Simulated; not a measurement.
In (body-centred tetragonal), relaxed with LDA (plane waves, PAW): a = 3.332 Å, b = 3.332 Å, c = 4.432 Å, α = 90.00°, β = 90.00°, γ = 90.00°.

Task: The same phase is relaxed and computed with r²SCAN+D4 in the same code. What is the cell now?

Result: a = b = 3.3874 Å, c = 4.5120 Å, α = β = γ = 90.00°.

Relaxed far from the usual cell of the phase: In, body-centred tetragonal with LDA; In, body-centred tetragonal with r²SCAN+D4. All cells were relaxed under the symmetry of their starts (and spin orders); stability against distortions was not tested throughout. Scalar-relativistic: spin–orbit coupling is off unless named, which matters more the heavier the elements.

Potentials: the later of the program's two PAW sets.

The program is a plane-wave DFT code.
